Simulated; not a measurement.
# Calculated electric field gradients for BH5NCl

The cell is a measured structure from the Crystallography Open Database (COD), ions relaxed with PBE at fixed cell.

```cif
data_BH5NCl
_symmetry_space_group_name_H-M 'Cmc2_1'
_symmetry_Int_Tables_number 36
_cell_length_a 6.7034
_cell_length_b 5.9235
_cell_length_c 8.2920
_cell_angle_alpha 90.000
_cell_angle_beta 90.000
_cell_angle_gamma 90.000
loop_
_atom_site_label
_atom_site_type_symbol
_atom_site_symmetry_multiplicity
_atom_site_Wyckoff_symbol
_atom_site_fract_x
_atom_site_fract_y
_atom_site_fract_z
B B 4 a 0.5000 0.6494 0.9773
H3 H 8 b 0.6512 0.6802 0.9015
H7 H 4 a 0.5000 0.2882 0.9513
H9 H 8 b 0.3757 0.3661 0.1146
N N 4 a 0.5000 0.4009 0.0459
Cl Cl 4 a 0.5000 0.8488 0.1586
```

One atom of each set is listed; the run and its k-mesh use a cell of 16 atoms with edges of 4.47, 4.47, 8.29 Å.

The numbers come from a DFT calculation (r2SCAN, plane waves and PAW, scalar-relativistic, 500 eV cutoff, Γ-centred 7×7×4 k-points, Fermi–Dirac smearing 0.05 eV).

C_Q = eQV_zz/h, which is 24.18 MHz for Q = 1 b and V_zz = 10²¹ V/m²; η = (V_xx − V_yy)/V_zz. ν_Q = 3|C_Q|/[2I(2I − 1)].

11B: I = 3/2, Q = 40.59 mb; ²H: I = 1, Q = 2.858 mb; 14N: I = 1, Q = 20.44 mb; ³⁷Cl: I = 3/2, Q = -63.93 mb. Quadrupole moments are those of Pyykkö's year-2017 table.

```csv
site,atoms,first shell,C_Q (MHz),η,ν_Q (MHz)
B,2,"2 H at 1.21 Å, 1 N at 1.58 Å, 1 Cl at 1.91 Å",-2.22,0.92,1.11
H3,4,1 B at 1.21 Å; also 1 N at 2.28 Å,0.127,0.04,0.191
H7,2,1 N at 1.03 Å,0.214,0.03,0.321
H9,4,1 N at 1.03 Å,0.212,0.03,0.318
N,2,"3 H at 1.03 Å, 1 B at 1.58 Å",-1.39,0.04,2.08
Cl,2,1 B at 1.91 Å,-26.7,0.00,13.4
```

At H3 and Cl V_zz points along its bond to B (within 1°) in each case. At H7 and H9 V_zz points along its bond to N (within 1°) in each case.

The largest force is 0.3 eV/Å, so the atoms aren't at the calculated equilibrium and relaxing them would move these values. The lattice is static: at room temperature NH₃ may turn and average the couplings of its hydrogen. The entry's hydrogen positions were far off; the other atoms hardly move on relaxation.

Time and hardware: the run behind this (16 atoms in its input) took 79 s of wall time on one thread of Arm Neoverse V1. The command was `dft run input.yaml --threads 1 --pin off --max-ram 2560MiB --backend cpu --events-out ev --progress --plain --runs-dir out`. The host was shared, and the program was a development build.
